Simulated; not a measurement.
Consider the following.

Starting cell, SnSb (rock salt):

```xyz
2
Lattice="0.0000 3.0196 3.0196 3.0196 0.0000 3.0196 3.0196 3.0196 0.0000" Properties=species:S:1:pos:R:3 pbc="T T T"
Sn     3.0196     3.0196     3.0196
Sb     0.0000     0.0000     0.0000
```

A phonon eigenvector at Γ is frozen into this cell: atom i moves by Q times the vector below, so Q is the largest atomic displacement, in Å. The cell is held. It is one choice among 3 degenerate patterns.

| atom | x | y | z |
|---|---|---|---|
| Sn1 | 0.000 | 0.000 | -1.000 |
| Sb2 | 0.000 | 0.000 | 0.975 |

Calculation: LDA (plane waves to 420 eV, PAW, scalar-relativistic). k mesh 13×13×13 (Γ-centred), Fermi-Dirac smearing 0.05 eV. The energy includes the smearing's −TS. With partly filled bands, energies and forces of such displacements shift with the k mesh and the smearing. SnSb was relaxed with its symmetry unable to fall. Spin-orbit coupling is left out, though Sb is heavy. ΔE is measured from the undisplaced structure.

The scan covers Q from -0.280 to 0.280 Å in 13 points.

### Question
Is the energy the same for equal positive and negative displacements?

### Answer
Even: the same for both signs.

### Question
Which space group does the distorted structure have?

### Answer
I4mm (No. 107), lowered from Fm-3m.

### Question
What is the energy change at Q = 0.280 Å?

### Answer
685 meV/cell.

(A displaced cell: forces are minus the slopes of the energy, force constants its curvatures, and phonons follow from these.)
